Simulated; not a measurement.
AlGaNi6:
```
CELL_PARAMETERS angstrom
      3.53249     0.00000     0.00000
      0.00000     3.53249     0.00000
      0.00000     0.00000     7.06622
ATOMIC_POSITIONS crystal
  Al 0.00000 0.00000 0.00000
  Ga 0.00000 0.00000 0.50000
  Ni 0.50000 0.50000 0.00000
  Ni 0.50000 0.50000 0.50000
  Ni 0.50000 0.00000 0.24926
  Ni 0.50000 0.00000 0.75074
  Ni 0.00000 0.50000 0.24926
  Ni 0.00000 0.50000 0.75074
```
The run started spin-polarised and ended ferromagnetic.

Relaxed with r²SCAN. Special points in fractions of this cell's reciprocal vectors: Γ (0.000, 0.000, 0.000); X (0.000, 0.500, 0.000); M (0.500, 0.500, 0.000); Z (0.000, 0.000, 0.500); R (0.000, 0.500, 0.500); A (0.500, 0.500, 0.500).

List the band energies nearest the Fermi level at these points for r²SCAN (plane waves, PAW).

In eV from the Fermi level; about four levels below and three above (degenerate sets whole), none deeper than 8.9 eV; points with the same levels are listed once.

| k | below | above |
|---|---|---|
| Γ ↑ | -0.43 -0.43 -0.43 -0.43 | 0.64 0.64 0.65 |
| X ↑ | -1.25 -0.81 -0.78 -0.43 | 0.59 0.59 5.52 |
| M ↑ | -0.58 -0.58 -0.58 -0.43 | 0.59 0.59 2.90 |
| Z ↑ | -0.78 -0.77 -0.43 -0.43 | 2.36 2.36 2.76 2.76 |
| R ↑ | -0.97 -0.96 -0.96 -0.90 -0.89 | 2.11 2.13 2.33 |
| A ↑ | -0.86 -0.86 -0.85 -0.81 | 0.14 0.14 0.21 0.21 |
| Γ ↓ | -0.65 -0.64 -0.52 -0.01 | 0.47 0.47 0.47 |
| X ↓ | -0.93 -0.53 -0.52 -0.48 | 0.53 1.19 1.19 |
| M ↓ | -0.93 -0.59 -0.52 -0.48 | 0.21 0.21 0.21 |
| Z ↓ | -0.47 -0.47 -0.29 -0.29 | 0.53 0.53 2.50 2.50 |
| R ↓ | -0.71 -0.63 -0.57 -0.56 | 0.01 0.03 2.42 |
| A ↓ | -0.73 -0.60 -0.07 -0.06 | 0.74 0.74 0.80 0.80 |

Space group P4/mmm. The first step of the workflow began from a Materials Project structure, measured or hypothetical; the Crystallography Open Database copy checked does not list it. With Al and Ga taken as one species the cell has the higher symmetry Pm-3m, so it may be an ordered model of a mixed-site phase. Whether it is the stable phase at ambient conditions was not checked. The cell was relaxed with r²SCAN under the symmetry of its start; its stability against distortions is not shown here. Spin order of the final state: ferromagnetic, the only order run, not a proven ground state. Other orbital occupations within this spin state were not tried. For itinerant 3d metals, meta-GGAs of the SCAN family and hybrids are commonly reported to give too large moments. Point labels follow the tetragonal cell of the run. Spin–orbit coupling is left out wherever it is not named.

Potentials: the later of the program's two PAW sets.
